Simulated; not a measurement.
The slice is one period of a {100} plane through atoms; its size isn't given.

Method: PBE (plane waves to 420 eV, PAW, scalar-relativistic). Near the nuclei the fields are pseudised (PAW); where an atom keeps semicore shells as valence, they peak there.

```
|99753200000000023579|
|87643100000000013467|
|65432000000000002345|
|43321000001000001233|
|22100000122210000012|
|10000012334332100000|
|00000023456543200000|
|00000134678764310000|
|00000235799975320000|
|00001246899986421000|
|00000235799975320000|
|00000134678764310000|
|00000023456543200000|
|10000012334332100000|
|22100000122210000012|
|43321000001000001233|
|65432000000000002345|
|87643100000000013467|
|99753200000000023579|
|99864210000000124689|
```
Scale: ten equal steps from -1.26 (start of '0') to 1.15 (end of '9'), in the order '0123456789'. Values: log₁₀ of the valence density in e/Å³. The map has 20 points along u (one character each, u = 0 at the left) and 20 along v (v = 0 in the bottom row). The scale is logarithmic, as a density can span decades between atoms and voids.

```
|xxxxxx997733000000111111000000337799xxxx|
|xxxx9999662200000000000000000022669999xx|
|9999997744000000000000000000000044779999|
|8877664411000000000000000000000011446677|
|3333220000000000223333332200000000002233|
|0000000000001144667788776644110000000000|
|0000000000004477999999999977440000000000|
|000000000022669999xxxxxx9999662200000000|
|1111000000337799xxxxxxxxxx99773300000011|
|2211000000338899xxxxxxxxxx99883300000011|
|1111000000337799xxxxxxxxxx99773300000011|
|000000000022669999xxxxxx9999662200000000|
|0000000000004477999999999977440000000000|
|0000000000001144667788776644110000000000|
|3333220000000000223333332200000000002233|
|8877664411000000000000000000000011446677|
|9999997744000000000000000000000044779999|
|xxxx9999662200000000000000000022669999xx|
|xxxxxx997733000000111111000000337799xxxx|
|xxxxxx998833000000112211000000338899xxxx|
```
Scale: ten equal steps from 0.02 (start of '0') to 0.81 (end of '9'), in the order '0123456789'. Values: electron localisation function (ELF). The map has 20 points along u (two characters each, u = 0 at the left) and 20 along v (v = 0 in the bottom row). Points within 0.5 Å of a nucleus are blanked (x), as the pseudised field means little there.

### Question
Which relaxed crystal do these maps come from?
(A) hypothetical TaGe₂ (fluorite)
(B) PbF₂ (fluorite)
(C) hypothetical ZrSe₂ (fluorite)

### Answer
B, PbF₂ (fluorite). Atoms on the slice: F at (0.50, 0.50); F at (0.00, 0.00)

All were relaxed with their symmetry unable to fall. Spin-orbit coupling is left out. TaGe2 is run without spin polarisation. TaGe2 was placed on the fluorite prototype; in this space group it isn't among the measured cells at hand, so it is a hypothetical phase, unless it forms under other conditions. ZrSe2 is run without spin polarisation. ZrSe2 was placed on the fluorite prototype; in this space group it isn't among the measured cells at hand, so it is a hypothetical phase, unless it forms under other conditions; the measured ambient cells at hand have space group No. 164.
